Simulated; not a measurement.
## Al₂Cu and its competing phases

Computed with DFT PBE, scalar-relativistic, plane waves, PAW. Settings: cutoff 420 eV, Γ-centred meshes spaced at most about 0.3 Å⁻¹, and about 0.25 Å⁻¹ or finer for metals (2π included), Gaussian smearing. No spin polarisation.

Formation energies are uncorrected and refer to the elements' standard structures at the same level.

These are static total energies at zero pressure.

The competitors are the elements and 6 reference phases of this chemical system (from databases or known types: Al2Cu, Al3Cu, Al3Cu2, Al4Cu9, AlCu, AlCu3), relaxed at the same level; other known phases may be missing.

The candidate was reached from: Al and Cu ordered on hcp sites.

Space group P-6m2 (No. 187). a = 2.795 Å, b = 2.795 Å, c = 13.050 Å, α = 90.00°, β = 90.00°, γ = 120.00°
```csv
atom,site,symmetry,x,y,z
Al,1a,-6m2,0.0000,0.0000,0.0000
Al,2h,3m.,0.3333,0.6667,0.8148
Al,1d,-6m2,0.3333,0.6667,0.5000
Cu,2g,3m.,0.0000,0.0000,0.6555
```

Question: Is it stable, and against what?

Answer: Not the lowest form: another structure of the same formula lies lower. Its formation energy is -0.054 eV/atom. The lowest competing phase at this composition is this:

| phase | space group | source | share of atoms | ΔE_f (eV/atom) |
| --- | --- | --- | --- | --- |
| Al2Cu | Fm-3m (No. 225) | Materials Project | 1.0000 | -0.185 |

The candidate lies 131 meV/atom above this phase. The candidate matches no cell in the subsets of the Crystallography Open Database and the Materials Project at hand. It is metastable at best. Whether it is a true minimum wasn't tested by phonons. The Crystallography Open Database lists this formula in another space group (No. 140).
